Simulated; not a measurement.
ZnO (rock salt, space group No. 225), DFT-LDA with PAW potentials, all energies at zero smearing, with the estimated change up to a 700 eV cutoff added, with one set of potentials and settings (totals compare only within such a set). Cell of 2 atoms (1 O, 1 Zn): -3801.763 eV.

```json
[
 {"element": "O", "reference phase": "C2/m, 4 atoms in the cell, spin-polarised", "E (eV/atom)": "-552.6518"},
 {"element": "Zn", "reference phase": "P6_3/mmc, 2 atoms in the cell", "E (eV/atom)": "-3246.2618"}
]
```

Formation energy per atom, worked out: (-3801.763 − 1×(-552.6518) − 1×(-3246.2618))/2 = -1.425 eV/atom (-137 kJ per mol of atoms), at 0 K, without zero-point energy or fitted corrections.

Space group Fm-3m (rock salt). This is a known high-pressure phase of the composition, computed here at zero pressure and temperature. The cell was relaxed with LDA under the symmetry of its start; phonons on a q-mesh show no instability. The references are the lowest solids computed at this level, not always the standard phases (solids in place of the gases).

Potentials: the later of the program's two PAW sets.
